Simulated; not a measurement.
Generalised stacking fault of Mg₂Si (antifluorite type, space group Fm-3m) on the {100} plane. The cell below holds the perfect crystal with the plane normal along z; tilting its third vector by the shift puts one fault into each cell, between planes 1.59 Å apart, at fixed cell height.

```
CELL_PARAMETERS angstrom
      4.50062     0.00000     0.00000
      0.00000     4.50062     0.00000
      2.25031     2.25031     9.54726
ATOMIC_POSITIONS crystal
  Si 0.00000 0.00000 0.91667
  Si 0.33333 0.33333 0.25000
  Si 0.66667 0.66667 0.58333
  Mg 0.91667 0.41667 0.08333
  Mg 0.25000 0.75000 0.41667
  Mg 0.58333 0.08333 0.75000
  Mg 0.41667 0.91667 0.08333
  Mg 0.75000 0.25000 0.41667
  Mg 0.08333 0.58333 0.75000
```

In-plane vectors a = (4.501, 0.000) Å, b = (0.000, 4.501) Å, area 20.26 Å². The shift is s times the vector a (length 4.501 Å), so s = 1 restores the start. Atoms relax along the normal only. γ = [E(shift) − E(0)] / area.

These are PBE (plane waves to 420 eV, PAW, scalar-relativistic) values and carry that method's errors. k mesh 6×6×6 (Γ-centred), Fermi-Dirac smearing 0.05 eV. E is the zero-smearing estimate. Some relaxations began with atoms very close together and may have settled on another branch. As the smearing reaches across the gap at some points, the k mesh leaves noise in γ, roughly 0.02 J/m² as judged from a few cases. Faults lie only 9.5 Å apart, and holding the cell height raises γ above its relaxed value. Mg2Si was relaxed with its symmetry unable to fall. γ is measured from zero shift.

Question: Predict the γ (J/m²) at s = 0.167, 0.250, 0.500, 0.583, 0.667, 0.917.

Answer: 
```
s      γ (J/m²)
-----  --------
0.167      0.42
0.250      0.75
0.500      1.39
0.583      1.30
0.667      1.07
0.917      0.13
```

(The slope of γ gives the shear force per area between the displaced halves; near zero shift its curvature is an elastic stiffness.)
